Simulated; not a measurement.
Recipe of this trial structure of NaFe₂O₃: random cell by space group and Wyckoff sites (P4mm, No. 99). Its size is a rough estimate.

```
CELL_PARAMETERS angstrom
4.18607 0.00000 0.00000
0.00000 4.18607 0.00000
0.00000 0.00000 4.81677
ATOMIC_POSITIONS crystal
Na 0.00000 0.00000 0.88131
Fe 0.50000 0.00000 0.08422
Fe 0.00000 0.50000 0.08422
O 0.00000 0.00000 0.52155
O 0.50000 0.50000 0.41679
O 0.50000 0.50000 0.66488
```

These are results of DFT PBE, scalar-relativistic, plane waves, PAW, not measurements. Cutoff 420 eV, Gaussian smearing, Γ-centred meshes. Cell and atoms relax first on a coarse mesh and then on a finer one. In between, the cell is made exact in the group found at 0.06 Å. In metals the finer mesh still leaves noise of several meV/atom or more. The steps can't lower the symmetry of their start. Collinear spin, starting moments Fe 4.0 (×2) μB.

A guess keeps its type if space group and coordination stay and the shape of the cell changes little (axis ratios within about 15 %, angles within 6°); the volume may change.

Question: Does this structure survive the relaxation?

Answer: It doesn't keep its type. The symmetry stays P4mm (No. 99). The volume per atom shrinks by 6.8 %, from 14.1 to 13.1 Å³. The shortest distance goes from 1.20 Å (O–O) to 1.87 Å (Fe–O). The ratio c/a of the conventional cell changes by a factor of 1.37. Counting neighbours within 15 % of an atom's shortest distance, the start has Fe 4, Na 1, O 1 and the end Fe 2, Na 1, O 4/5. In detail, at the end around Na lie 1 O at 2.48 Å and 8 O at 3.04–3.10 Å; Fe has 2 O at 1.87 Å and 4 O at 2.22–2.26 Å; O on its first site is surrounded by 4 Fe at 1.87 Å and 1 Na at 2.48 Å; 2 more sites not described.

```cif
data_structure
_symmetry_space_group_name_H-M 'P4mm'
_symmetry_Int_Tables_number 99
_cell_length_a 3.6848
_cell_length_b 3.6848
_cell_length_c 5.7960
_cell_angle_alpha 90.000
_cell_angle_beta 90.000
_cell_angle_gamma 90.000
_cell_volume 78.70
loop_
_atom_site_label
_atom_site_type_symbol
_atom_site_symmetry_multiplicity
_atom_site_Wyckoff_symbol
_atom_site_fract_x
_atom_site_fract_y
_atom_site_fract_z
_atom_site_occupancy
Na1 Na 1 a 0.00000 0.00000 0.67193 1
Fe1 Fe 2 c 0.50000 0.00000 0.18705 1
O1 O 1 a 0.00000 0.00000 0.24453 1
O2 O 1 b 0.50000 0.50000 0.40100 1
O3 O 1 b 0.50000 0.50000 0.96141 1
```

The last run used collinear spin, a 10×10×8 mesh (in the run's order of axes) for its 6-atom cell and Gaussian smearing of 0.10 eV. In such compounds of Fe a zero gap at this level may well be an artefact, since no Hubbard U is applied. The magnetic state reached may not be the lowest. Symmetry constrained the relaxation, so the result can be a saddle point.

In counts of neighbours, a slash parts the counts of unlike sites.

Wall-clock times with 6 atoms in the input, where recorded: PBE single point, 7.5 s; PBE cell relaxation (3 runs), 25 s to 2.4 min each. They ran on one thread of AMD EPYC 9R45 (Zen 5). Launch command: `dft run input.yaml --threads 1 --pin off --max-ram 2560MiB --backend cpu --events-out ev --progress --plain --runs-dir out`. Each time covers all that its run computed. The hosts were shared, so the times are rough. The program was a development build.
